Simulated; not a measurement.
Input file for the program:

Input:
```yaml
crystal:
  lattice:
    - [0.0, 2.8293477778, 2.8293477778]
    - [2.8293477778, 0.0, 2.8293477778]
    - [2.8293477778, 2.8293477778, 0.0]
  atoms:
    - { symbol: As, position: [0.75, 0.75, 0.75] }
    - { symbol: Ga, position: [0.0, 0.0, 0.0] }
kpoints:
  mp_grid: { grid: [9, 9, 9] }
  band_path:
    path:
      - [[0.0, 0.0, 0.0], [0.5, 0.0, 0.5], [0.625, 0.25, 0.625]]  # Γ-X-U
      - [[0.375, 0.375, 0.75], [0.0, 0.0, 0.0], [0.5, 0.5, 0.5], [0.5, 0.25, 0.75], [0.5, 0.0, 0.5]]  # K-Γ-L-W-X
      - [VBM, CBM]
    npoints: 18
basis: { xc_grid: 2 }
hamiltonian:
  xc: pbesol
  pseudopotentials: { kind: paw }
scf:
  n_extra_bands: 8
  convergence: { dr2_threshold: 0.0000000001 }
  occupations: { method: fixed }
checkpoint: { write: static.run }
output:
  forces: true
  stress: true
  eigenvalues: true
  cutoff_correction: 700 eV
  dos:
    e_range: [-15.0, 12.0]
    de: 0.05
    nscf_kmesh: { grid: [13, 13, 13] }
    projected: { site_lists: { cell: [As, Ga] } }
```

Output (shortened):

```
Pseudopotential: As, paw, valence charge 15
Pseudopotential: Ga, paw, valence charge 13
Functional definition: PBEsol
Crystal: 2 atoms, lattice volume = 45.299 Å³
Basis set: ecut = 420 eV, 893 PW (Γ), exchange–correlation on 54×54×54 points (8 copies of the dense FFT grid, shifted against one another)
Bands: 22, of which v1, the nominal top of the filled ones, is band 14 counted from 1 (13 counted from 0)
Symmetry: 24 space group operations
Space group: F-43m (ITA 216), of the structure as read, at distance tolerance 3.6e-5 Å
k-points: 35 of 729 (time reversal used)
SCF iter   1: F=—  HF=-8556.860695 eV  |F-HF|=—  |Δ(HF+E_count)|=         —  Δρ=3.28e-3  dr2=7.97e-3  ethr=1.77e-3  ⟨swp⟩=4.6  Hψ=3068  notcnv=0  defer=199
preconditioner: auto → none
SCF iter   2: F=—  HF=-8556.857597 eV  |F-HF|=—  |Δ(HF+E_count)|=   3.10e-3  Δρ=1.23e-3  dr2=6.42e-4  ethr=2.85e-5  ⟨swp⟩=2.7  Hψ=1484  notcnv=0  defer=204
SCF iter   3: F=—  HF=-8556.857603 eV  |F-HF|=—  |Δ(HF+E_count)|=   6.27e-6  Δρ=4.53e-4  dr2=9.71e-5  ethr=2.29e-6  ⟨swp⟩=2.0  Hψ=1049  notcnv=0  defer=204
SCF iter   4: F=—  HF=-8556.857601 eV  |F-HF|=—  |Δ(HF+E_count)|=   1.87e-6  Δρ=2.15e-4  dr2=1.28e-5  ethr=3.47e-7  ⟨swp⟩=2.0  Hψ=1026  notcnv=0  defer=199
SCF iter   5: F=—  HF=-8556.857598 eV  |F-HF|=—  |Δ(HF+E_count)|=   2.89e-6  Δρ=3.93e-5  dr2=3.86e-7  ethr=4.59e-8  ⟨swp⟩=2.0  Hψ=973  notcnv=0  defer=112
SCF iter   6: F=—  HF=-8556.857605 eV  |F-HF|=—  |Δ(HF+E_count)|=   6.43e-6  Δρ=3.26e-6  dr2=3.66e-9  ethr=1.38e-9  ⟨swp⟩=2.0  Hψ=780  notcnv=0  defer=112
SCF iter   7: F=—  HF=-8556.857605 eV  |F-HF|=—  |Δ(HF+E_count)|=   1.67e-9  Δρ=8.83e-7  dr2=1.65e-10  ethr=1.31e-11  ⟨swp⟩=2.0  Hψ=1148  notcnv=0  defer=112
SCF iter   8: F=-8556.857605 eV  HF=-8556.857605 eV  |F-HF|=3.64e-12  |Δ(HF+E_count)|=  3.06e-10  Δρ=1.30e-7  dr2=3.41e-12  ethr=1.00e-12  ⟨swp⟩=8.8  Hψ=4175  notcnv=0
SCF 1 converged in 8 iterations: F = -8556.857605 eV  dr2 = 3.41e-12
NSCF: frozen V_eff on 16 k-points
NSCF: frozen V_eff on 16 k-points
NSCF: frozen V_eff on 16 k-points
NSCF: frozen V_eff on 9 k-points
NSCF: frozen V_eff on 5 k-points
NSCF: frozen V_eff on 2 k-points
NSCF: frozen V_eff on 2 k-points
NSCF: frozen V_eff on 2 k-points
NSCF: frozen V_eff on 2 k-points
NSCF: frozen V_eff on 2 k-points
NSCF: frozen V_eff on 2 k-points
NSCF: frozen V_eff on 129 k-points
NSCF: frozen V_eff on 84 k-points
SCF converged after 8 iterations
Free energy (F): -8556.857605 eV
Harris-Foulkes:  -8556.857605 eV  (|F-HF|=3.64e-12)
Internal energy: -8556.857605 eV  (E = F + TS)
E sigma→0 (E₀):  -8556.857605 eV
Estimated correction to a cutoff of 700 eV: -0.002199 eV
Fermi energy:    8.014206 eV
--- Per-component energies (eV) ---
  E_band       = -317.090597
  E_kinetic    = 219.352896
  E_local      = -3922.707949  (includes V_loc(G=0)·N_el)
  E_nonlocal   = -242.294950
  E_hartree    = 1973.268566
  E_xc         = -147.221992
  E_vxc        = -137.404553  (∫ρ·V_xc dr)
  E_paw        = -3742.738124  (= ΣΔE_a)
  E_vpaw       = -180.572937  (= ΣTr[D̂ρ^β])
  E_aug_tail   = -0.000137  (compensation charges beyond the density's cutoff)
  E_ewald      = -2696.345321
  E_core_change = 1.829407  (= ΣΔE_core)
  E_smearing   =  0.000000  (= −TS)
  E_closure    =  0.000000  (closes the sum)
  Σ components = -8556.857605   (vs F -8556.857605, Δ=0.00e0)
  [band-id]    e_kinetic+e_local+e_nonlocal+2·e_hartree+e_vxc+e_vpaw+e_augmentation_tail = -317.090498   (vs E_band -317.090597, Δ=9.93e-5)
--- Forces (eV/Å), atoms counted from 1 ---
  atom   1  As     0.00000000     0.00000000     0.00000000
  atom   2  Ga     0.00000000     0.00000000     0.00000000
  max |Σ_I F_I| component: 2.01e-16 eV/Å
--- Stress (GPa, compression-positive) ---
        0.005544       0.000000       0.000000
        0.000000       0.005544       0.000000
        0.000000       0.000000       0.005544
  P = ⅓ Tr σ = 0.0055 GPa (0.055 kbar)
--- Band table (eV; the first three rows and the last of 35) ---
  k-point 0: bands = ["-27.1519", "-27.1519", "-27.1519", "-27.1420", "-27.1420", "-6.7652", "-6.7652", "-6.7652", "-6.6864", "-6.6864", "-4.7192", "8.0142", "8.0142", "8.0142", "8.4363", "11.7139", "11.7139", "11.7139", "15.4089", "18.1515", "18.1515", "19.4388"]
  k-point 1: bands = ["-27.1519", "-27.1518", "-27.1518", "-27.1420", "-27.1420", "-6.7762", "-6.7623", "-6.7623", "-6.6866", "-6.6866", "-4.5744", "6.2742", "7.8217", "7.8217", "9.4861", "11.9982", "11.9982", "12.0273", "16.2027", "17.3494", "17.3494", "18.8285"]
  k-point 2: bands = ["-27.1518", "-27.1515", "-27.1515", "-27.1419", "-27.1419", "-6.8019", "-6.7556", "-6.7556", "-6.6865", "-6.6865", "-4.1633", "4.3135", "7.4320", "7.4320", "9.4716", "12.4932", "12.4932", "13.4332", "16.8946", "16.9315", "16.9315", "19.2809"]
  k-point 34: bands = ["-27.1517", "-27.1511", "-27.1502", "-27.1422", "-27.1414", "-6.8640", "-6.7342", "-6.7220", "-6.6973", "-6.6825", "-2.2422", "1.4448", "4.3423", "4.9714", "12.1809", "12.4364", "13.2248", "14.9449", "18.2452", "19.8988", "21.3470", "22.3221"]
```

Cost: about 13 core-seconds (a rough figure) on shared cores.

Symmetry was held in the PBEsol relaxation. Spin–orbit coupling is left out wherever it is not named.

Potentials: the later of the program's two PAW sets.

The program is a plane-wave DFT code.
